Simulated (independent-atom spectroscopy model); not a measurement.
**Ba₃SmB₂₄: ion backscattering**

Material: Ba₃SmB₂₄, density 4.501 g/cm³ (from a DFT-relaxed cell). Simulated ion backscattering from a thin film (Rutherford cross sections with L'Ecuyer screening, mean atomic weights, no energy loss or resonances); ideal resolution, and atoms about as light as the ion give no peak.

Conditions: 3 MeV ⁷Li ions, scattering angle 165°.

| energy (keV) | assignment | relative intensity | kinematic factor | cross section (b/sr) |
| --- | --- | --- | --- | --- |
| 142 | B | 2.2 | 0.0474 | 0.0116 |
| 2454 | Ba | 100.0 | 0.8179 | 4.14 |
| 2497 | Sm | 40.8 | 0.8323 | 5.07 |
